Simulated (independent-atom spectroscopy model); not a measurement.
**Zr₄Rh₂N: electron backscattering and penetration**

Material: Zr₄Rh₂N, density 8.153 g/cm³ (from a DFT-relaxed cell). Monte Carlo simulation with 6000 electron tracks, free-atom Dirac elastic cross sections and the Joy-Luo stopping power; no straggling, secondaries or channelling.

Input settings:

```yaml
task: "sem"
elements: ["Zr", "Rh", "N"]
counts: [4, 2, 1]
density: 8.153   # g/cm^3
beam_energy: [2, 3, 5]   # keV
tilt: 0   # deg
```

Beam tilt 0° from the normal.

```
beam (keV)  backscatter coefficient  mean exit energy / beam energy  depth holding 99 % of tracks (nm)  median deposition depth (nm)  radius holding 90 % of exits (nm)
         2                     0.35                            0.71                                 36                            10                                 16
         3                     0.36                            0.71                                 61                            18                                 29
         5                     0.36                            0.72                                130                            39                                 65
```

Run: 0.36 s of CPU time on 1 thread of Intel(R) Xeon(R) Processor @ 2.60GHz (shared host), peak memory 0.87 GiB.
